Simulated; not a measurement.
## Calculated with an electronic-structure code: YIr, vacancy hop by nudged elastic band

input.yaml:

```yaml
crystal:
  lattice:
    - [6.862162, 0.0, 0.0]
    - [0.0, 6.862162, 0.0]
    - [0.0, 0.0, 6.862162]
  atoms:
    - { symbol: Ir, position: [-0.00155853, -0.00430683, -0.00384408] }
    - { symbol: "Y", position: [0.24858017, 0.24668376, 0.24953452] }
    - { symbol: "Y", position: [0.24873277, 0.24673725, 0.75014152] }
    - { symbol: Ir, position: [-0.00203056, 0.49565898, -0.00203523] }
    - { symbol: "Y", position: [0.25468795, 0.74772476, 0.24749797] }
    - { symbol: Ir, position: [0.00312466, 0.4956316, 0.49924725] }
    - { symbol: "Y", position: [0.24859517, 0.74850953, 0.74649496] }
    - { symbol: Ir, position: [0.49860024, 0.00172822, 0.00174875] }
    - { symbol: "Y", position: [0.75260672, 0.24807538, 0.25121354] }
    - { symbol: Ir, position: [0.50389369, 0.00276016, 0.50671985] }
    - { symbol: "Y", position: [0.75353318, 0.24853385, 0.75011306] }
    - { symbol: Ir, position: [0.50377608, 0.49176253, -0.00227544] }
    - { symbol: "Y", position: [0.74605102, 0.7477918, 0.25091677] }
    - { symbol: Ir, position: [0.50213559, 0.49793284, 0.50041318] }
    - { symbol: "Y", position: [0.74775641, 0.751837, 0.75095738] }
kpoints:
  mp_grid: { grid: [2, 2, 2] }
magnetization:
  spin_polarized: false
scf:
  occupations: { method: cold, width: 0.15 }
hamiltonian:
  pseudopotentials: { kind: paw }
  xc: pbe
basis:
  ecutwfc: 420
neb:
  images: 5
  relax_end_points: true
  climbing: true
  f_tol: 0.1
  max_iterations: 40
  order_check: false
  final_atoms:
    - { symbol: Ir, position: [-0.00155853, -0.00430683, -0.00384408] }
    - { symbol: "Y", position: [0.24858017, 0.24668376, 0.24953452] }
    - { symbol: "Y", position: [0.24873277, 0.24673725, 0.75014152] }
    - { symbol: Ir, position: [-0.00203056, 0.49565898, -0.00203523] }
    - { symbol: "Y", position: [0.25468795, 0.74772476, 0.24749797] }
    - { symbol: Ir, position: [-0.00474831, 0.00155983, 0.49821465] }
    - { symbol: "Y", position: [0.24859517, 0.74850953, 0.74649496] }
    - { symbol: Ir, position: [0.49860024, 0.00172822, 0.00174875] }
    - { symbol: "Y", position: [0.75260672, 0.24807538, 0.25121354] }
    - { symbol: Ir, position: [0.50389369, 0.00276016, 0.50671985] }
    - { symbol: "Y", position: [0.75353318, 0.24853385, 0.75011306] }
    - { symbol: Ir, position: [0.50377608, 0.49176253, -0.00227544] }
    - { symbol: "Y", position: [0.74605102, 0.7477918, 0.25091677] }
    - { symbol: Ir, position: [0.50213559, 0.49793284, 0.50041318] }
    - { symbol: "Y", position: [0.74775641, 0.751837, 0.75095738] }
```

The command:

```bash
dft run input.yaml --threads 4 --pin off --max-ram 8192MiB --backend cpu --events-out ev --progress --plain --runs-dir out
```

Origin of the cell: a database entry, scaled a little.

The cell is 2×2×2 cells of YIr with one Ir taken out; atom 6 (Ir) hops into the empty site, 3.39 Å away before the end points are relaxed. All atoms were shaken by about 0.02 Å first.

Output (shortened):

```
Warning: neb: disabling space-group detection — the band's intermediate images generally break the endpoint symmetry, so no spatial operation reduces the k-mesh or symmetrises the density, ex […]
Pseudopotentials: kind: paw
Pseudopotential: Ir, paw, valence charge 17, recommended cutoff 420 eV (normal), Ir.paw
Pseudopotential: Y, paw, valence charge 11, recommended cutoff 420 eV (normal), Y.paw
Functional definition: PBE
  exchange = pbe_x(kappa = kappa, mu = beta*pi^2/3)
  correlation = pbe_c(beta = beta)
parallel-image band execution: 4 concurrent image workers
NEB image 0
Crystal: 15 atoms, lattice volume = 323.134 Å³
Basis set: ecut = 420 eV, 6355 PW (Γ), exchange–correlation on 96×96×96 points (8 copies of the dense FFT grid, shifted against one another)
Bands: 125, of which v1, the nominal top of the filled ones, is band 104 counted from 1 (103 counted from 0)
[… 6 lines left out …]
Initial density: superposition of atomic densities (neutral atoms: chi_scale 0, normalization atom), corrected by the library's trained network
Functional: x = pbe(κ = 0.804, μ = 0.219515), c = pbe(β = 0.066725)
SCF iter   1: F=—  HF=-114345.215875 eV  Δρ=1.11e-2  dr2=7.85e-1
SCF iter   2: F=—  HF=-114345.168835 eV  S|Δr|=    0.00e0  Δρ=5.40e-3  dr2=2.06e-1
SCF iter   3: F=—  HF=-114345.148870 eV  S|Δr|=    0.00e0  Δρ=1.13e-3  dr2=6.91e-3
[… 3 lines left out …]
SCF iter   7: F=—  HF=-114345.147638 eV  S|Δr|=    0.00e0  Δρ=1.99e-5  dr2=1.17e-6
SCF iter   8: F=—  HF=-114345.147638 eV  S|Δr|=    0.00e0  Δρ=5.58e-6  dr2=1.33e-7
SCF iter   9: F=-114345.147638 eV  HF=-114345.147638 eV  S|Δr|=    0.00e0  Δρ=2.60e-6  dr2=3.15e-8
NEB iter   1: max|band force component| = 1.882e0 eV/Å  barrier→ = 3.2290 eV  barrier← = 3.2292 eV  Δτ_max = 0.2000 Å  (71 SCF iters)
NEB iter   2: max|band force component| = 9.512e-1 eV/Å  barrier→ = 2.5319 eV  barrier← = 2.5321 eV  Δτ_max = 0.0784 Å  (57 SCF iters)
NEB iter   3: max|band force component| = 2.343e-1 eV/Å  barrier→ = 2.3703 eV  barrier← = 2.3705 eV  CI = image 3  Δτ_max = 0.0349 Å  (52 SCF iters)
NEB iter   4: max|band force component| = 1.425e-1 eV/Å  barrier→ = 2.3413 eV  barrier← = 2.3415 eV  CI = image 3  Δτ_max = 0.0185 Å  (42 SCF iters)
NEB iter   5: max|band force component| = 4.415e-2 eV/Å  barrier→ = 2.3390 eV  barrier← = 2.3392 eV  CI = image 3  Δτ_max = 0.0000 Å  (35 SCF iters)
--- NEB band (7 images, 5 band iterations, 257 SCF iterations, 57 more in tests of the images' electronic states and relaxations of end points) ---
  forward barrier  = 2.339033 eV
  backward barrier = 2.339246 eV
  lagrangian_above_aufbau_ev (what the smearing adds, to first order; not taken off the barriers): saddle image -0.035032 eV, end points -0.036511 and -0.036471 eV
  climbing image's point = of an order that was not read
  energies are F+E_penalty+E_count in eV, relative to image 0
  image     s (Å)  Δ vs image 0  max|band force component| (eV/Å)
      0    0.0000      0.000000                                 —
      1    0.5834      0.460355                          4.415e-2
      2    1.1664      1.605199                          3.343e-2
  *   3    1.7492      2.339033                          2.336e-2
      4    2.3315      1.606256                          3.364e-2
      5    2.9140      0.461617                          4.347e-2
      6    3.4969     -0.000213                                 —
```

The converged band:

```tsv
image	path over all atoms (Å)	ΔF (eV)	Ir x	y	z (Å)
0	0.00	0.000	0.01	3.42	3.43
1	0.58	0.460	0.00	2.87	3.43
2	1.17	1.605	0.00	2.30	3.43
3	1.75	2.339	0.00	1.70	3.43
4	2.33	1.606	0.00	1.11	3.43
5	2.91	0.462	0.00	0.53	3.43
6	3.50	0.000	0.00	-0.01	3.43
```

Relaxed start, forces in eV/Å:

```xyz
15
Lattice="6.862 0.000 0.000 0.000 6.862 0.000 0.000 0.000 6.862" Properties=species:S:1:pos:R:3:forces:R:3 pbc="T T T" image=0
Ir    0.004   -0.018   -0.003    0.005    0.002    0.009
Y     1.725    1.706    1.706    0.003   -0.001    0.008
Y     1.728    1.708    5.153   -0.002    0.001   -0.003
Ir    0.000    3.418    0.000    0.006    0.007    0.001
Y     1.731    5.121    1.704   -0.016    0.002    0.001
Ir    0.006    3.415    3.428   -0.004    0.007    0.002
Y     1.726    5.123    5.152    0.000    0.001    0.001
Ir    3.433   -0.010    0.000    0.003   -0.007   -0.001
Y     5.141    1.711    1.706    0.002   -0.010    0.003
Ir    3.437   -0.014    3.432   -0.009   -0.005   -0.013
Y     5.146    1.709    5.152   -0.003   -0.005   -0.007
Ir    3.439    3.411   -0.004   -0.007    0.013    0.004
Y     5.142    5.126    1.708    0.013    0.002    0.003
Ir    3.432    3.417    3.432    0.002    0.002   -0.002
Y     5.140    5.125    5.155    0.008   -0.008   -0.006
```

Highest image (3), forces in eV/Å:

```xyz
15
Lattice="6.862 0.000 0.000 0.000 6.862 0.000 0.000 0.000 6.862" Properties=species:S:1:pos:R:3:forces:R:3 pbc="T T T" image=3
Ir    0.002   -0.080   -0.001    0.000    0.011    0.000
Y     1.828    1.701    1.604    0.004    0.000   -0.004
Y     1.828    1.701    5.255    0.001    0.000    0.002
Ir    0.001    3.483   -0.001    0.001   -0.011    0.000
Y     1.700    5.132    1.732    0.004    0.000   -0.004
Ir    0.003    1.702    3.429   -0.001    0.000    0.001
Y     1.698    5.132    5.125    0.005    0.000    0.005
Ir    3.433   -0.218   -0.002    0.000   -0.023    0.000
Y     5.038    1.702    1.604   -0.001    0.000   -0.002
Ir    3.433   -0.080    3.430    0.000    0.011    0.000
Y     5.039    1.702    5.255   -0.004    0.000    0.003
Ir    3.434    3.621   -0.002    0.000    0.023    0.001
Y     5.168    5.133    1.734   -0.005    0.000   -0.005
Ir    3.433    3.483    3.430    0.000   -0.011    0.000
Y     5.167    5.134    5.127   -0.004   -0.001    0.004
```

Relaxed end, forces in eV/Å:

```xyz
15
Lattice="6.862 0.000 0.000 0.000 6.862 0.000 0.000 0.000 6.862" Properties=species:S:1:pos:R:3:forces:R:3 pbc="T T T" image=6
Ir    0.000   -0.013   -0.002    0.000    0.001    0.000
Y     1.723    1.696    1.707    0.000    0.000    0.000
Y     1.724    1.695    5.153    0.000    0.000    0.000
Ir    0.000    3.419   -0.002    0.000    0.000    0.000
Y     1.724    5.143    1.705    0.000    0.000    0.001
Ir    0.000   -0.012    3.429    0.001    0.000    0.001
Y     1.723    5.141    5.151    0.001    0.000    0.001
Ir    3.431   -0.012   -0.002    0.000    0.000    0.000
Y     5.138    1.695    1.705    0.000    0.000    0.000
Ir    3.432   -0.012    3.430   -0.001   -0.001   -0.001
Y     5.140    1.697    5.152   -0.001   -0.001    0.000
Ir    3.431    3.418   -0.002    0.000    0.001    0.001
Y     5.140    5.141    1.707    0.000    0.000    0.000
Ir    3.431    3.419    3.429    0.000    0.000    0.000
Y     5.138    5.143    5.153    0.000   -0.001    0.000
```

Barrier of this path: 2.34 eV forwards, 2.34 eV backwards, after 5 band iterations.

Caveats: no moments, though an odd count or open d shells may carry them; no spin-orbit coupling, though heavy elements are present; the k mesh is coarse if the cell is a metal; a small cell with a neutral vacancy and no spin, whose shape can make like sites unlike; the cell is held at a rescaled volume, and strain moves barriers; the hop was drawn among near neighbours and need not be the easiest path; few images and a loose tolerance, and neither the top nor the ends were tested for their order.

It ran for 6.4 min on 4 threads of Arm Neoverse N1 (shared host), peak memory 2.2 GiB, from the program's own first density.
